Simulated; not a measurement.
**Si3Ge, first-principles data**

Si₃Ge:
```xyz
4
Lattice="3.8811 0.0000 0.0000 0.0000 3.8811 0.0000 0.0000 0.0000 5.4782" Properties=species:S:1:pos:R:3 pbc="T T T"
Si     1.9406     0.0000     4.1370
Si     0.0000     0.0000     0.0000
Si     0.0000     1.9406     1.3412
Ge     1.9406     1.9406     2.7391
```

Space group P-4m2 (No. 115); conventional cell a = b = 3.8811 Å, c = 5.4782 Å, α = β = γ = 90.00°.

Method: the unnamed program at the PBEsol level (PAW). Structure relaxed to zero pressure with the same functional. Other levels are named where they apply.

**Cell and energy**

```yaml
volume_per_atom: 20.63 Å³
density: 3.16 g/cm³
Formation energy from the elements (no fitted shifts): 0.011 eV/atom
```

**Electronic structure**

```yaml
band_gap: 0.25 eV (indirect)
valence_band_maximum: at Γ
conduction_band_minimum: at M
smallest_direct_gap_on_the_standard_path: 0.52 eV
electron_effective_mass: 0.18, 0.40, 0.40 mₑ (principal values)
Electron effective mass with spin–orbit coupling: 0.18, 0.40, 0.40 mₑ (principal values)
Hole effective mass, band 1 of 2 at the edge: 2.3 along x, 0.25 along z (mₑ)
Hole effective mass, band 2 of 2 at the edge: 0.082 along x, 0.25 along z (mₑ)
Hole effective mass with spin–orbit coupling: 0.16, 0.16, 0.24 mₑ (principal values)
HSE06 gap on the PBEsol cell: 0.92 eV
Gap with spin–orbit coupling: 0.21 eV
```

**Mechanics**

```yaml
Bulk modulus (Birch–Murnaghan fit): 87.4 GPa
Pressure derivative B′: 4.4
Elastic constants (relaxed ions, GPa): C11 = 175, C12 = 30.9, C13 = 57.7, C33 = 146, C44 = 71.2, C66 = 45.0
mechanical_stability: stable (all eigenvalues of C positive)
hill_bulk_and_shear_moduli: 87.7 and 59.3 GPa
Young's modulus: 145 GPa
Poisson's ratio: 0.22
debye_temperature_from_the_elastic_constants: 521 K
```

**Phonons**

```yaml
Highest zone-centre frequency (without LO–TO term): 487 cm^-1
zone_centre_stability: no imaginary mode at Γ
```

The start of the workflow was typed in or built on a structure type; neither database checked (COD, Materials Project) lists it. Whether it is the stable phase at ambient conditions was not checked. The cell was relaxed with PBEsol under the symmetry of its start. The references are the lowest solids computed at this level, not always the standard phases. Scalar-relativistic: spin–orbit coupling is off unless named, which matters more the heavier the elements.

Potentials: the earlier of the program's two PAW sets. The files were generated under PBE; for other functionals the program regenerates the frozen cores, and for LDA and PBEsol the local potential too.
